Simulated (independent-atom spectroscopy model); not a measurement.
# X-ray reflectivity of AlAs / LiNbO₃ / Si

Calculated: specular X-ray reflectivity by Parratt recursion with Névot-Croce roughness and Henke factors; no beam divergence or background; θ is the grazing angle of incidence, not 2θ. Photon energy 17479.3 eV; layers from the top.

```
 layer  density (g/cm³)  thickness (nm)  roughness of its top (nm)
  AlAs             3.35            5.98                       0.86
LiNbO₃             4.48            17.7                       0.75
    Si             2.33       substrate                       0.17
```

| θ (°) | log₁₀ R |
| --- | --- |
| 0.07 | -0.02 |
| 0.09 | -0.04 |
| 0.11 | -0.06 |
| 0.13 | -0.18 |
| 0.15 | -1.08 |
| 0.17 | -1.76 |
| 0.19 | -1.76 |
| 0.21 | -3.55 |
| 0.23 | -2.32 |
| 0.25 | -2.20 |
| 0.27 | -2.81 |
| 0.29 | -3.35 |
| 0.31 | -2.62 |
| 0.33 | -2.62 |
| 0.35 | -3.13 |
| 0.37 | -4.12 |
| 0.39 | -3.28 |
| 0.41 | -3.17 |
| 0.43 | -3.58 |
| 0.45 | -5.26 |
| 0.47 | -4.09 |
| 0.49 | -3.85 |
| 0.51 | -4.20 |
| 0.53 | -4.85 |
| 0.55 | -4.26 |
| 0.57 | -4.14 |
| 0.59 | -4.52 |
| 0.61 | -5.47 |
| 0.63 | -4.58 |
| 0.65 | -4.33 |
| 0.67 | -4.53 |
| 0.69 | -5.23 |
| 0.71 | -5.23 |
| 0.73 | -4.77 |
| 0.75 | -4.77 |
| 0.77 | -5.07 |
| 0.79 | -5.32 |
| 0.81 | -5.18 |
| 0.83 | -5.14 |
| 0.85 | -5.28 |

The reflectivity stays below one half from 0.15° on. Away from its ends the grid shows 8 minima deeper than 0.02 in log₁₀ R, and log₁₀ R is -5.3 at 0.85°.
